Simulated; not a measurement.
# Is this Ga3Sb2As stable against decomposition?

Computed with DFT PBE, scalar-relativistic, plane waves, PAW. All cells share a 420 eV cutoff and Γ-centred k meshes spaced at most about 0.3 Å⁻¹ (about 0.25 or finer for metals, 2π included). No spin polarisation.

Formation energies are uncorrected and refer to the elements' standard structures at the same level.

Temperature and zero-point effects are left out. Spin–orbit coupling, which can matter for Sb, is left out. The reference form of As is held partly by dispersion forces, which this level lacks.

The competitors are the elements and 7 reference phases of this chemical system (from databases or known types: Ga2SbAs, Ga3As, Ga3Sb, GaAs, GaSb, GaSb3, SbAs), relaxed at the same level; other known phases may be missing.

The candidate was reached from: Sb and As ordered on wurtzite sites.

```cif
data_structure
_symmetry_space_group_name_H-M 'P6_3mc'
_symmetry_Int_Tables_number 186
_cell_length_a 4.2754
_cell_length_b 4.2754
_cell_length_c 21.1352
_cell_angle_alpha 90.000
_cell_angle_beta 90.000
_cell_angle_gamma 120.000
_cell_volume 334.57
loop_
_atom_site_label
_atom_site_type_symbol
_atom_site_symmetry_multiplicity
_atom_site_Wyckoff_symbol
_atom_site_fract_x
_atom_site_fract_y
_atom_site_fract_z
_atom_site_occupancy
Ga1 Ga 2 b 0.33333 0.66667 0.33941 1
Ga2 Ga 2 b 0.33333 0.66667 0.66693 1
Ga3 Ga 2 b 0.33333 0.66667 0.99391 1
Sb1 Sb 2 b 0.33333 0.66667 0.12184 1
Sb2 Sb 2 b 0.33333 0.66667 0.79401 1
As1 As 2 b 0.33333 0.66667 0.45789 1
```

Problem. Is it stable, and against what?

Solution. Not stable. Its formation energy is -0.186 eV/atom. The lowest competing mixture at this composition is this:

| phase | space group | source | share of atoms | ΔE_f (eV/atom) |
| --- | --- | --- | --- | --- |
| GaAs | F-43m (No. 216) | COD | 0.3333 | -0.352 |
| GaSb | F-43m (No. 216) | COD | 0.6667 | -0.166 |

The mixture lies at -0.228 eV/atom, and the candidate lies 42 meV/atom above it. The candidate matches no cell in the subsets of the Crystallography Open Database and the Materials Project at hand. That margin is within the range where metastable phases are often made. Whether it is a true minimum wasn't tested by phonons.
